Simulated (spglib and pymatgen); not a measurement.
## CsSnBr$_{3}$ in Pm-3m

```cif
data_Br3CsSn
_chemical_formula_sum 'Cs1 Sn1 Br3'
_space_group_name_H-M_alt 'Pm-3m'
_space_group_IT_number 221
_space_group_name_Hall '-P 4 2 3'
_cell_length_a 5.83901
_cell_length_b 5.83901
_cell_length_c 5.83901
_cell_angle_alpha 90.000
_cell_angle_beta 90.000
_cell_angle_gamma 90.000
loop_
_atom_site_label
_atom_site_type_symbol
_atom_site_symmetry_multiplicity
_atom_site_Wyckoff_symbol
_atom_site_fract_x
_atom_site_fract_y
_atom_site_fract_z
_atom_site_occupancy
Cs1 Cs 1 a 0.00000 0.00000 0.00000 1
Sn1 Sn 1 b 0.50000 0.50000 0.50000 1
Br1 Br 3 c 0.00000 0.50000 0.50000 1
```

**Question.** Do the factor-group analysis of the Γ-point phonons.

**Answer.** Point group m-3m, 5 atoms in the primitive cell, 15 modes. Γ = 4T1u + T2u. Acoustic: T1u. IR active: 3T1u. Raman active: none. Silent: T2u. (Labels as in phonopy's character tables, standard setting.)

Coordinates from mp-27214 of the Materials Project (computed, not measured). By spglib and pymatgen, symprec 0.01 Å.
